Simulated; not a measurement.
BeS:
```yaml
crystal:
  lattice:
    - [0.00000, 2.41876, 2.41876]
    - [2.41876, 0.00000, 2.41876]
    - [2.41876, 2.41876, 0.00000]
  atoms:
    - { symbol: Be, position: [0.00000, 0.00000, 0.00000] }
    - { symbol: S, position: [0.25000, 0.25000, 0.25000] }
```

Relaxed with PBEsol. Special points in fractions of this cell's reciprocal vectors: Γ (0.000, 0.000, 0.000); X (0.500, 0.000, 0.500); U (0.625, 0.250, 0.625); K (0.375, 0.375, 0.750); L (0.500, 0.500, 0.500); W (0.500, 0.250, 0.750).

List the band energies nearest the valence-band maximum at these points for PBEsol in a plane-wave PAW code.

In eV from the valence-band maximum; about four levels below and three above (degenerate sets whole), none deeper than 8.9 eV; points with the same levels are listed once.

| k | below | above |
|---|---|---|
| Γ | 0.00 0.00 0.00 | 5.58 5.58 5.58 |
| X | -5.10 -2.70 -2.70 | 2.91 4.78 12.75 12.75 |
| U | -4.63 -4.20 -2.24 | 4.19 7.39 10.50 |
| L | -5.91 -1.05 -1.05 | 5.38 6.45 6.45 |
| W | -4.31 -3.97 -3.44 | 6.32 7.93 8.35 |

Space group F-43m (zinc blende). Symmetry was held in the PBEsol relaxation.

Potentials: the earlier of the program's two PAW sets. The files were generated under PBE; for other functionals the program regenerates the frozen cores, and for LDA and PBEsol the local potential too.
